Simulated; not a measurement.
CeO₂ (fluorite, Fm-3m), PBE (plane waves, PAW). The conduction-band minimum lies at L, with 4 equivalent valleys. Second derivatives d²E/dk² of the lowest band at one valley (eV·Å²), along Cartesian directions:

| direction | d²E/dk² |
|---|---|
| [100] | 2.217 |
| [010] | 2.217 |
| [001] | 2.217 |
| [110] | 3.763 |
| [101] | 0.6724 |
| [011] | 0.6724 |

Q: Find the principal effective masses, the density-of-states mass and the conductivity mass.

A: Off-diagonal terms follow from H_xy = H[110] − (H_xx + H_yy)/2, and m*/mₑ = 7.620 eV·Å² over each eigenvalue: 1.4, 11, 11. One valley's DOS mass (m₁m₂m₃)^(1/3) = 5.7, conductivity mass 3/(Σ 1/mᵢ) = 3.4 mₑ.

Q: What effective density of states Nc follows at 300 K for parabolic valleys?

A: Nc = 2.509e19 × 4 × (5.7)^(3/2) ≈ 1.4e21 cm⁻³.

The cell was relaxed with PBE under the symmetry of its start. The workflow began spin-polarised and lost its moments. The 4f shell is in the valence. No Hubbard U is applied. The lowest conduction band is a narrow Ce 4f band, at 1.89 eV above the valence-band maximum at L and 1.93 eV at X, so parabolic valleys are only a rough model at 300 K. Excess electrons in real CeO₂ localise on Ce as small polarons and hop, which these band masses don't describe. Scalar-relativistic: spin–orbit coupling is off unless named, which matters more the heavier the elements.

Potentials: the later of the program's two PAW sets.

Edges and masses are those of Kohn–Sham bands, whose gap is no quasiparticle gap.
